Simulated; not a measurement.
Relaxed YN (rock salt):

```yaml
crystal:
  lattice:
    - [0.00000, 4.89571, 4.89571]
    - [2.44786, 0.00000, 2.44786]
    - [2.44786, 2.44786, 0.00000]
  atoms:
    - { symbol: N, position: [0.00000, 0.00000, 0.00000] }
    - { symbol: N, position: [0.50000, 0.00000, 0.00000] }
    - { symbol: Y, position: [0.25000, 0.50000, 0.50000] }
    - { symbol: Y, position: [0.75000, 0.50000, 0.50000] }
```

In this cell atom 1 (N, nearest neighbour Y at 2.448 Å; its periodic images, 3.5 Å or more away, move with it) is moved by u·(0.707, 0.707, 0.000) + v·(0.000, 0.000, 1.000); the rest is frozen.

Computed with r2SCAN (plane waves to 500 eV, PAW, scalar-relativistic). k mesh 9×9×9 (Γ-centred), Fermi-Dirac smearing 0.05 eV. Energies are smeared free energies. Points where atoms come too close for the PAW data are left out (x in tables, blank in figures). The PAW data are the program's earlier set. YN is run without spin polarisation. YN was relaxed with its symmetry unable to fall.

Changes of ΔE (eV/cell) from the point u = 0.000 Å, v = 0.000 Å when one coordinate moves alone (two changes are said to add if the coupling is within 5 % of the smaller one, nearly so within 20 %):

| point | change |
|---|---|
| u = 0.000 Å, v = -0.405 Å | 0.6894 |
| u = -0.810 Å, v = 0.000 Å | 2.0700 |
| u = -0.405 Å, v = 0.000 Å | 0.4303 |
| u = 0.405 Å, v = 0.000 Å | 0.4303 |
| u = 0.810 Å, v = 0.000 Å | 2.0700 |
| u = 0.000 Å, v = 0.405 Å | 0.6894 |

Question: What is the change at u = -0.405 Å, v = -0.405 Å, where both move, and how far is it from the sum?

Answer: The sum of the single changes is 0.4303 + (0.6894) = 1.1197; the calculation gives 0.9646, so the coupling contributes -0.1551 (over 20 % of the smaller single change, not additive).

Question: What is the change at u = -0.810 Å, v = 0.405 Å, where both move, and how far is it from the sum?

Answer: The sum of the single changes is 2.0700 + (0.6894) = 2.7594; the calculation gives 2.0968, so the coupling contributes -0.6626 (over 20 % of the smaller single change, not additive).

(For displaced atoms, the force is minus the slope of the energy, and its curvature is a force constant, which sets phonon frequencies.)
